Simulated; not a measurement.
MnCl2:
```
MnCl2
1.0
    1.83891     1.06170     5.86580
   -1.83891     1.06170     5.86580
    0.00000    -2.12339     5.86580
Mn Cl
1 2
Direct
  0.00000   0.00000   0.00000
  0.74535   0.74535   0.74535
  0.25465   0.25465   0.25465
```
The run started spin-polarised and ended ferromagnetic.

Relaxed with r²SCAN+D4. Independent-particle spectrum: no excitons, no local fields, no scissors shift; 0.1 eV broadening; ε₁ of the summed bands alone.

Q: Tabulate the dielectric function from the unnamed program at the r²SCAN+D4 level (PAW).

A: 

```csv
E (eV),ε₁ xx,ε₂ xx,ε₁ zz,ε₂ zz
0.0,3.56,0.00,3.32,0.00
0.4,3.56,0.00,3.33,0.00
0.8,3.58,0.00,3.34,0.00
1.2,3.61,0.00,3.36,0.00
1.6,3.65,0.00,3.40,0.00
2.0,3.71,0.00,3.44,0.00
2.4,3.79,0.00,3.51,0.00
2.8,3.89,0.00,3.58,0.00
3.2,4.02,0.00,3.68,0.00
3.6,4.19,0.00,3.82,0.00
4.0,4.43,0.00,3.99,0.00
4.4,4.80,0.00,4.25,0.00
4.8,5.48,0.05,4.72,0.02
5.2,6.74,1.65,5.37,0.88
5.6,5.58,2.04,5.13,1.46
6.0,5.63,3.00,5.22,1.78
6.4,4.92,3.91,4.16,2.85
6.8,4.19,3.63,4.16,2.28
7.2,3.72,4.46,4.21,3.19
7.6,2.32,4.43,3.86,2.51
8.0,1.90,2.60,4.32,3.15
8.4,3.16,2.34,3.22,3.59
8.8,3.00,3.58,2.78,3.64
9.2,3.26,2.93,3.77,3.65
9.6,2.95,4.30,2.28,4.61
10.0,2.54,4.52,1.88,4.25
10.4,1.72,4.95,1.24,3.80
10.8,0.32,4.38,1.52,3.32
11.2,0.10,3.51,0.92,4.00
11.6,0.61,3.01,1.33,2.83
12.0,0.79,2.92,2.00,3.49
```

With all bands, ε∞ without local fields is 3.62 (xx = yy), 3.39 (zz).

Space group R-3m. The first step of the workflow began from a Materials Project structure, measured or hypothetical; the Crystallography Open Database files this formula in space group No. 166, but the cells were not matched. Its standing as an ambient phase is unchecked. The cell was relaxed with r²SCAN+D4 under the symmetry of its start; whether a distortion lowers the energy is not shown. Spin order of the final state: ferromagnetic, chosen from 4 collinear starts compared on coarse meshes (the three antiferromagnetic ones came out marginally lower in energy, which was counted as a tie, and ties went to the first), not a proven ground state. Other orbital occupations within this spin state were not tried. No Hubbard U is applied.

Potentials: the later of the program's two PAW sets.
